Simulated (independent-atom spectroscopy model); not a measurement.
Ion backscattering of Pr₂Mn₃Sb₃O₁₄

Material: Pr₂Mn₃Sb₃O₁₄, density 6.036 g/cm³ (from a DFT-relaxed cell). Calculated for a thin film: kinematic factor at the mean atomic weight, Rutherford cross section in the laboratory frame with L'Ecuyer screening, area = atoms × cross section. Energy loss, isotope splitting and nuclear resonances are left out, resolution is ideal, and atoms about as light as the ion give no peak.

Conditions: 2 MeV ⁴He ions, scattering angle 170°.

| energy (keV) | assignment | relative intensity | kinematic factor | cross section (b/sr) |
| --- | --- | --- | --- | --- |
| 725 | O | 10.2 | 0.3625 | 0.0741 |
| 1497 | Mn | 24.0 | 0.7485 | 0.811 |
| 1755 | Sb | 100.0 | 0.8776 | 3.38 |
| 1787 | Pr | 89.1 | 0.8933 | 4.52 |

Question: How do the shares of the listed intensity compare with the atomic fractions?

Answer: Sb: 44.8 % of the intensity, 13.6 % of the atoms; Pr: 39.9 % of the intensity, 9.1 % of the atoms; Mn: 10.7 % of the intensity, 13.6 % of the atoms; O: 4.6 % of the intensity, 63.6 % of the atoms. The Rutherford cross section grows roughly as Z².
